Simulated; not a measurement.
Input file for the program:

Input:
```yaml
crystal:
  lattice:
    - [2.8581914106, 0.0, 0.0]
    - [0.0, 4.9541188598, 0.0]
    - [0.0, 0.0, 26.0]
  periodic: [true, true, false]
  atoms:
    - { symbol: B, position: [0.0, 0.3279345667, 0.5] }
    - { symbol: B, position: [0.0, 0.6720654333, 0.5] }
    - { symbol: B, position: [0.5, 0.1622911197, 0.5] }
    - { symbol: B, position: [0.5, 0.5, 0.5] }
    - { symbol: B, position: [0.5, 0.8377088803, 0.5] }
kpoints:
  mp_grid: { grid: [20, 12, 1] }
hamiltonian:
  xc: r2scan
  dispersion: d4
  pseudopotentials: { kind: paw }
scf:
  occupations: { method: gaussian, width: 0.05 }
relax:
  f_tol: 0.005
  max_steps: 150
output:
  eigenvalues: true
  stress: true
  write_potential: true
  volumetric_format: []
```

Output (shortened):

```
WARN output.stress: scf.convergence.dr2_threshold = 2.5e-8 eV (the default of a walk held to its f_tol) is looser than the 5e-10 eV advised for a printed …
Pseudopotential: B, paw, valence charge 3
Functional definition: r2SCAN
Crystal: 5 atoms, lattice volume = 368.155 Å³
Basis set: ecut = 500 eV, 9355 PW (Γ), exchange–correlation on 96×160×768 points (64 copies of the dense FFT grid, shifted against one another)
Bands: 13, of which v1, the nominal top of the filled ones, is band 8 counted from 1 (7 counted from 0)
Symmetry: 8 space group operations
Space group: Pmmm (ITA 47), of the structure as read, at distance tolerance 7.2e-5 Å
k-points: 77 of 240
SCF iter   1: F=—  HF=-780.393916 eV  |F-HF|=—  |Δ(HF+E_count)|=         —  Δρ=4.33e-3  dr2=1.16e-1  dr2_τ=7.82e-1  ethr=1.77e-3  ⟨swp⟩=10.7  Hψ=9907  notcnv=0  defer=1
preconditioner: auto → LDOS
SCF iter   2: F=—  HF=-780.493373 eV  |F-HF|=—  |Δ(HF+E_count)|=   9.95e-2  Δρ=2.44e-3  dr2=3.83e-2  dr2_τ=2.50e-3  ethr=7.75e-4  ⟨swp⟩=4.1  Hψ=2976  notcnv=0  defer=92
SCF iter   3: F=—  HF=-780.483636 eV  |F-HF|=—  |Δ(HF+E_count)|=   9.74e-3  Δρ=4.29e-4  dr2=3.62e-4  dr2_τ=2.00e-5  ethr=2.55e-4  ⟨swp⟩=4.4  Hψ=2599  notcnv=0  defer=94
SCF iter   4: F=—  HF=-780.484046 eV  |F-HF|=—  |Δ(HF+E_count)|=   4.10e-4  Δρ=9.58e-5  dr2=2.97e-5  dr2_τ=2.39e-6  ethr=2.41e-6  ⟨swp⟩=3.3  Hψ=2353  notcnv=0  defer=92
SCF iter   5: F=—  HF=-780.484050 eV  |F-HF|=—  |Δ(HF+E_count)|=   4.27e-6  Δρ=2.40e-5  dr2=1.02e-6  dr2_τ=5.40e-8  ethr=1.98e-7  ⟨swp⟩=2.3  Hψ=1639  notcnv=0  defer=92
SCF iter   6: F=-780.484054 eV  HF=-780.484054 eV  |F-HF|=2.77e-8  |Δ(HF+E_count)|=   3.29e-6  Δρ=4.45e-6  dr2=8.32e-8  dr2_τ=2.64e-9  ethr=4.17e-9  ⟨swp⟩=26.6  Hψ=12227  notcnv=0
SCF 1 converged in 6 iterations: F = -780.484054 eV  dr2 = 8.32e-8
relax step   1: F+E_penalty+E_count = -780.48405376 eV  Δ(F+E_penalty+E_count) = +0.000e0 eV  max|allowed force component| = 2.034e-1 eV/Å  Δτ_max = 0.0000 Å  (6 SCF iters, dr2 threshold 6.25e-7 eV, accepted)
Crystal: 5 atoms, lattice volume = 368.155 Å³
iter 1 solved again at ethr=3.49e-6 eV; its pass at ethr=3.10e-3 eV (dr2=5.23e-4 eV) is discarded
SCF iter   1: F=—  HF=-780.485371 eV  |F-HF|=—  |Δ(HF+E_count)|=         —  Δρ=2.58e-4  dr2=4.84e-4  dr2_τ=8.79e-5  ethr=3.49e-6  ⟨swp⟩=2.4  Hψ=4146  notcnv=0  defer=28
preconditioner: auto → LDOS
SCF iter   2: F=—  HF=-780.485271 eV  |F-HF|=—  |Δ(HF+E_count)|=   1.00e-4  Δρ=1.20e-4  dr2=9.45e-5  dr2_τ=8.42e-6  ethr=3.23e-6  ⟨swp⟩=2.9  Hψ=1811  notcnv=0  defer=28
SCF iter   3: F=—  HF=-780.485267 eV  |F-HF|=—  |Δ(HF+E_count)|=   4.35e-6  Δρ=2.78e-5  dr2=3.77e-6  dr2_τ=2.34e-7  ethr=6.30e-7  ⟨swp⟩=2.9  Hψ=1766  notcnv=0  defer=31
SCF iter   4: F=-780.485268 eV  HF=-780.485268 eV  |F-HF|=4.53e-8  |Δ(HF+E_count)|=   1.04e-6  Δρ=6.45e-6  dr2=1.61e-7  dr2_τ=5.88e-9  ethr=1.72e-8  ⟨swp⟩=21.0  Hψ=11301  notcnv=0
SCF 2 converged in 4 iterations: F = -780.485268 eV  dr2 = 1.61e-7
relax step   2: F+E_penalty+E_count = -780.48526815 eV  Δ(F+E_penalty+E_count) = -1.214e-3 eV  max|allowed force component| = 1.177e-1 eV/Å  Δτ_max = 0.0025 Å  (4 SCF iters, dr2 threshold 2.59e-6 eV, accepted)
Crystal: 5 atoms, lattice volume = 368.155 Å³
SCF iter   1: F=—  HF=-780.485820 eV  |F-HF|=—  |Δ(HF+E_count)|=         —  Δρ=2.82e-4  dr2=5.43e-4  dr2_τ=8.71e-5  ethr=3.14e-5  ⟨swp⟩=2.5  Hψ=3014  notcnv=0  defer=30
preconditioner: auto → LDOS
SCF iter   2: F=—  HF=-780.485697 eV  |F-HF|=—  |Δ(HF+E_count)|=   1.23e-4  Δρ=1.22e-4  dr2=5.87e-5  dr2_τ=7.06e-6  ethr=3.62e-6  ⟨swp⟩=3.0  Hψ=2565  notcnv=0  defer=70
SCF iter   3: F=—  HF=-780.485712 eV  |F-HF|=—  |Δ(HF+E_count)|=   1.49e-5  Δρ=3.37e-5  dr2=6.02e-6  dr2_τ=3.19e-7  ethr=3.91e-7  ⟨swp⟩=2.5  Hψ=1693  notcnv=0  defer=70
SCF iter   4: F=-780.485713 eV  HF=-780.485713 eV  |F-HF|=1.08e-7  |Δ(HF+E_count)|=   1.40e-6  Δρ=9.02e-6  dr2=3.79e-7  dr2_τ=1.18e-8  ethr=5.77e-9  ⟨swp⟩=21.3  Hψ=11471  notcnv=0
SCF 3 converged in 4 iterations: F = -780.485713 eV  dr2 = 3.79e-7
relax step   3: F+E_penalty+E_count = -780.48571316 eV  Δ(F+E_penalty+E_count) = -4.450e-4 eV  max|allowed force component| = 3.850e-2 eV/Å  Δτ_max = 0.0029 Å  (4 SCF iters, dr2 threshold 8.66e-7 eV, accepted)
Crystal: 5 atoms, lattice volume = 368.155 Å³
SCF iter   1: F=—  HF=-780.485834 eV  |F-HF|=—  |Δ(HF+E_count)|=         —  Δρ=1.87e-4  dr2=1.30e-4  dr2_τ=1.86e-5  ethr=7.71e-6  ⟨swp⟩=2.5  Hψ=2801  notcnv=0  defer=2
preconditioner: auto → LDOS
SCF iter   2: F=—  HF=-780.485792 eV  |F-HF|=—  |Δ(HF+E_count)|=   4.20e-5  Δρ=7.38e-5  dr2=7.67e-6  dr2_τ=1.06e-6  ethr=8.64e-7  ⟨swp⟩=2.9  Hψ=2471  notcnv=0  defer=24
SCF iter   3: F=—  HF=-780.485811 eV  |F-HF|=—  |Δ(HF+E_count)|=   1.83e-5  Δρ=1.86e-5  dr2=8.58e-7  dr2_τ=3.64e-8  ethr=5.12e-8  ⟨swp⟩=2.9  Hψ=1781  notcnv=0  defer=24
SCF iter   4: F=-780.485812 eV  HF=-780.485812 eV  |F-HF|=4.82e-10  |Δ(HF+E_count)|=   1.17e-6  Δρ=5.24e-6  dr2=9.25e-8  dr2_τ=6.68e-9  ethr=1.06e-9  ⟨swp⟩=19.7  Hψ=10754  notcnv=0
SCF 4 converged in 4 iterations: F = -780.485812 eV  dr2 = 9.25e-8
relax step   4: F+E_penalty+E_count = -780.48581174 eV  Δ(F+E_penalty+E_count) = -9.858e-5 eV  max|allowed force component| = 1.913e-2 eV/Å  Δτ_max = 0.0013 Å  (4 SCF iters, dr2 threshold 1.59e-7 eV, accepted)
Crystal: 5 atoms, lattice volume = 368.155 Å³
SCF iter   1: F=—  HF=-780.485856 eV  |F-HF|=—  |Δ(HF+E_count)|=         —  Δρ=1.74e-4  dr2=1.07e-4  dr2_τ=1.47e-5  ethr=6.82e-6  ⟨swp⟩=2.2  Hψ=2770  notcnv=0
preconditioner: auto → LDOS
SCF iter   2: F=—  HF=-780.485801 eV  |F-HF|=—  |Δ(HF+E_count)|=   5.48e-5  Δρ=7.30e-5  dr2=5.72e-6  dr2_τ=9.07e-7  ethr=7.13e-7  ⟨swp⟩=2.9  Hψ=2427  notcnv=0  defer=21
SCF iter   3: F=—  HF=-780.485839 eV  |F-HF|=—  |Δ(HF+E_count)|=   3.79e-5  Δρ=2.00e-5  dr2=7.90e-7  dr2_τ=3.56e-8  ethr=3.81e-8  ⟨swp⟩=3.0  Hψ=1820  notcnv=0  defer=21
SCF iter   4: F=—  HF=-780.485841 eV  |F-HF|=—  |Δ(HF+E_count)|=   1.53e-6  Δρ=6.06e-6  dr2=1.09e-7  dr2_τ=6.56e-9  ethr=5.26e-9  ⟨swp⟩=2.8  Hψ=1751  notcnv=0  defer=21
SCF iter   5: F=-780.485841 eV  HF=-780.485841 eV  |F-HF|=1.11e-8  |Δ(HF+E_count)|=   6.14e-8  Δρ=8.78e-7  dr2=1.06e-9  dr2_τ=1.00e-10  ethr=2.61e-10  ⟨swp⟩=18.3  Hψ=9972  notcnv=0
SCF 5 converged in 5 iterations: F = -780.485841 eV  dr2 = 1.06e-9
relax step   5: F+E_penalty+E_count = -780.48584065 eV  Δ(F+E_penalty+E_count) = -2.891e-5 eV  max|allowed force component| = 1.110e-3 eV/Å  Δτ_max = 0.0011 Å  (5 SCF iters, accepted)
Crystal: 5 atoms, lattice volume = 368.155 Å³
iter 1 solved again at ethr=7.02e-12 eV; its pass at ethr=3.10e-3 eV (dr2=1.05e-9 eV) is discarded
SCF iter   1: F=—  HF=-780.485841 eV  |F-HF|=—  |Δ(HF+E_count)|=         —  Δρ=8.79e-7  dr2=1.06e-9  dr2_τ=1.00e-10  ethr=7.02e-12  ⟨swp⟩=1.1  Hψ=5849  notcnv=0
preconditioner: auto → LDOS
SCF iter   2: F=-780.485841 eV  HF=-780.485841 eV  |F-HF|=1.64e-9  |Δ(HF+E_count)|=   9.68e-9  Δρ=2.64e-7  dr2=1.85e-10  dr2_τ=8.78e-12  ethr=7.02e-12  ⟨swp⟩=13.2  Hψ=8383  notcnv=0
SCF 6 converged in 2 iterations: F = -780.485841 eV  dr2 = 1.85e-10
WARN: The input density's exchange-correlation potential varies sharply where the density is thin …
the relaxation is at rest under the 8 symmetry operations that the run kept from its start: a minimum is not shown …
SCF converged after 2 iterations
Stability not checked: this state was not tested for a lower state beside it, because too few of the mixer's solves of this state at the end of the SCF gave a …
Free energy (F): -780.485841 eV
Harris-Foulkes:  -780.485841 eV  (|F-HF|=1.64e-9)
Internal energy: -780.484015 eV  (E = F + TS)
E sigma→0 (E₀):  -780.484928 eV
Entropy (-TS):   -0.001826 eV (-0.365 meV/atom)
Fermi energy:    -4.927966 eV
--- Per-component energies (eV) ---
  E_band       = -173.274332
  E_kinetic    = 249.383996
  E_local      = -8676.478752  (includes V_loc(G=0)·N_el)
  E_nonlocal   = 58.647071
  E_hartree    = 4202.602204
  E_xc         = -156.193808
  E_vxc        = -205.916995  (∫ρ·V_xc dr)
  E_paw        = -400.996215  (= ΣΔE_a)
  E_vpaw       = -14.542175  (= ΣTr[D̂ρ^β])
  E_aug_tail   = -0.000009  (compensation charges beyond the density's cutoff)
  E_vtau       = 10.427957  (kinetic-family band-sum trace: ∫τ·v_τ [+ j·A + Jᵃ·Aᵃ] dr)
  E_ewald      = 3942.804799
  E_disp       = -0.161092  (pairwise vdW)
  E_core_change = -0.092210  (= ΣΔE_core)
  E_smearing   = -0.001826  (= −TS)
  E_closure    = 0.000000  (closes the sum)
  Σ components = -780.485841   (vs F -780.485841, Δ=0.00e0)
  [band-id]    e_kinetic+e_local+e_nonlocal+2·e_hartree+e_vxc+e_vpaw+e_augmentation_tail+e_vtau = -173.274497   (vs E_band -173.274332, Δ=-1.64e-4)
--- Forces (eV/Å), atoms counted from 1 ---
  atom   1  B      0.00000000    -0.00109347     0.00000000
  atom   2  B      0.00000000     0.00109347     0.00000000
  atom   3  B      0.00000000    -0.00054967     0.00000000
  atom   4  B      0.00000000     0.00000000     0.00000000
  atom   5  B      0.00000000     0.00054967     0.00000000
  max |Σ_I F_I| component: 0.00e0 eV/Å
--- 2D stress c σ (N/m, compression-positive) ---
        5.605121       0.000000       0.000000
        0.000000       5.250862       0.000000
        0.000000       0.000000       0.000000
  P = ½ c Tr σ = 5.4280 N/m
--- Band table (eV; the first three rows and the last of 77) ---
  k-point 0: bands = ["-20.2783", "-15.5139", "-13.4775", "-10.5670", "-10.5260", "-4.8473", "-4.6987", "-4.6518", "-2.6827", "-0.9733 (-0.9733°)", "-0.7672 (-0.7674°)", "-0.1338", "0.0158"]
  k-point 1: bands = ["-20.2647", "-15.6721", "-13.2539", "-10.5499", "-10.4958", "-4.9957", "-4.9664", "-4.9530", "-2.2575", "-0.8105 (-0.8105°)", "-0.7067 (-0.7069°)", "0.0596", "0.0715"]
  k-point 2: bands = ["-20.2264", "-16.0114", "-12.7178", "-10.5018", "-10.4082", "-5.6363", "-5.5855", "-5.2616", "-1.3736 (-1.3736°)", "-0.6284 (-0.6286°)", "-0.3535 (-0.3536°)", "0.1923", "0.6232"]
  k-point 76: bands = ["-17.1747", "-16.6862", "-14.8904", "-12.2288", "-9.2181", "-7.3309", "-5.5387", "-4.9550", "-4.1420", "-1.2734", "0.6019", "2.6098", "4.7147"]
  ° read free of the cell's end (the report's vacuum.weakly_bound_levels)
--- Relaxed structure (5 steps of the walk, 5 accepted, 0 SCFs on fresh bases) ---
  F+E_penalty+E_count = -780.48584065 eV   max|allowed force component| = 1.110e-3 eV/Å
  cell:  # Å, volume = 368.1553 Å³
    - [2.8581914106, 0.0, 0.0]
    - [0.0, 4.9541188598, 0.0]
    - [0.0, 0.0, 26.0]
  atoms:
    - { symbol: B, position: [-1.95263098923242e-105, 0.32634067239239184, 0.5] }
    - { symbol: B, position: [-2.1478940881556622e-104, 0.6736593276076082, 0.5] }
    - { symbol: B, position: [0.5, 0.1619407913973572, 0.5] }
    - { symbol: B, position: [0.5, 0.5, 0.5] }
    - { symbol: B, position: [0.5, 0.8380592086026428, 0.5] }
```

Cost: roughly 7 core-minutes on shared cores.

This run is a variant of the relaxed cell: strain -2 % along x, -2 % along y, atoms relaxed.

The layer was typed in or built on a layer type; whether it exists free-standing was not checked. It is flat by the symmetry kept. The strained cell keeps its size and symmetry.

Potentials: the later of the program's two PAW sets.

The program is a plane-wave DFT code.
